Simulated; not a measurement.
# Relaxing an invented Sc₃As₂ structure

The calculation used an electronic-structure code, DFT PBE, scalar-relativistic, plane waves, PAW. Cutoff 420 eV, Gaussian smearing, Γ-centred meshes. Cell and atoms relax first on a coarse mesh and then on a finer one. In between, the cell is made exact in the group found at 0.06 Å. In metals the finer mesh still leaves noise of several meV/atom or more. The steps can't lower the symmetry of their start. No spin polarisation in the relaxation; trial moments died out in a coarse test.

A trial structure of Sc₃As₂ was built thus: random cell by space group and Wyckoff sites (Pm-3m, No. 221). The dimensions are guesses.

```
CELL_PARAMETERS angstrom
4.21336 0.00000 0.00000
0.00000 4.21336 0.00000
0.00000 0.00000 4.21336
ATOMIC_POSITIONS crystal
Sc 0.50000 0.00000 0.00000
Sc 0.00000 0.50000 0.00000
Sc 0.00000 0.00000 0.50000
As 0.50000 0.50000 0.50000
As 0.00000 0.00000 0.00000
```

Energies over the elements count from the elements' standard structures at the same level, with no fitted energy shifts.

Question: Describe the relaxed structure.

Answer: The symmetry stays Pm-3m (No. 221). The volume per atom grows by 64.4 %, from 15.0 to 24.6 Å³. The shortest distance goes from 2.11 Å (Sc–As) to 2.49 Å (Sc–As). The energy falls by about 1.6 eV/atom (the start's value is from the coarse mesh). Conventional cell: a = 4.973 Å. Around Sc lie 2 As at 2.49 Å, 4 As at 3.52 Å and 8 Sc at 3.52 Å; around As on its first site lie 12 Sc at 3.52 Å; As on its second site is surrounded by 6 Sc at 2.49 Å.

```cif
data_structure
_symmetry_space_group_name_H-M 'P 1'
_symmetry_Int_Tables_number 1
_cell_length_a 4.9730
_cell_length_b 4.9730
_cell_length_c 4.9730
_cell_angle_alpha 90.000
_cell_angle_beta 90.000
_cell_angle_gamma 90.000
_cell_volume 122.99
loop_
_atom_site_label
_atom_site_type_symbol
_atom_site_fract_x
_atom_site_fract_y
_atom_site_fract_z
_atom_site_occupancy
Sc1 Sc 0.50000 0.00000 0.00000 1
Sc2 Sc 0.00000 0.50000 0.00000 1
Sc3 Sc 0.00000 0.00000 0.50000 1
As1 As 0.50000 0.50000 0.50000 1
As2 As 0.00000 0.00000 0.00000 1
```

Question: Give its energy and gap.

Answer: The formation energy is −0.42 eV/atom. The gap on the 8×8×8 mesh of the 5-atom cell is 0 eV (a metal).

Whether it is stable depends on the other phases of the system, which aren't compared here.

The last run used Gaussian smearing of 0.10 eV. The reference form of As is held partly by dispersion forces, which this level lacks. A structure relaxed within its symmetry needn't be a true minimum. In all, the 3 runs took 59 s on 1 thread of Arm Neoverse V1, on a shared host.
